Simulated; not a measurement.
A plane-wave DFT run (scalar-relativistic PAW potentials unless the input names others): input and command.

```yaml
crystal:
  lattice:
    - [0.0, 3.1412776167, 3.1412776167]
    - [3.1412776167, 0.0, 3.1412776167]
    - [3.1412776167, 3.1412776167, 0.0]
  atoms:
    - { symbol: Li, position: [0.75, 0.75, 0.75] }
    - { symbol: Li, position: [0.25, 0.25, 0.25] }
    - { symbol: Pt, position: [0.0, 0.0, 0.0] }
basis:
  ecutwfc: 420
kpoints:
  mp_grid: { grid: [0, 10, 10] }
hamiltonian:
  xc: pbesol
scf:
  occupations: { method: gaussian, width: 0.01 }
  max_iter: 80
output:
  forces: true
  eigenvalues: true
  stress: true
```

```bash
dft run input.yaml --threads 1 --pin off --max-ram 1331MiB --backend cpu --events-out ev --progress --plain --runs-dir out
```

**Question.** Will this input run?

**Answer.** The program refuses it, because of a mesh with a zero (kpoints.mp_grid.grid: [10, 10, 10] → [0, 10, 10]). With the sound run's settings it is accepted.

Abridged log:
```
Error: invalid value for `kpoints.mp_grid.grid`: each dimension must be in 1..=255
```